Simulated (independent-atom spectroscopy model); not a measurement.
## Mg₂RuN₃: electron backscattering and penetration

Material: Mg₂RuN₃, density 4.096 g/cm³ (from a DFT-relaxed cell). Simulated by single-scattering Monte Carlo in a thick homogeneous target (6000 tracks per energy, so values carry statistical noise): Dirac partial-wave elastic cross sections of free atoms and continuous slowing down by the Joy-Luo formula, without straggling or secondary electrons. Tracks are followed down to 3 % of the beam energy or 100 eV, whichever is larger.

Input settings:

```yaml
task: "sem"
elements: ["Mg", "Ru", "N"]
counts: [2, 1, 3]
density: 4.096   # g/cm^3
beam_energy: [7, 15, 50]   # keV
tilt: 30   # deg
```

Beam tilt 30° from the normal.

```
beam (keV)  backscatter coefficient  mean exit energy / beam energy  depth holding 99 % of tracks (nm)  median deposition depth (nm)  radius holding 90 % of exits (nm)
         7                     0.28                            0.67                                380                           120                                220
        15                     0.31                            0.68                               1300                           410                                800
        50                     0.32                            0.68                              10000                          3100                               6100
```

Run: 1.8 s of CPU time on 1 thread of Intel(R) Xeon(R) Processor @ 2.60GHz (shared host), peak memory 0.87 GiB.
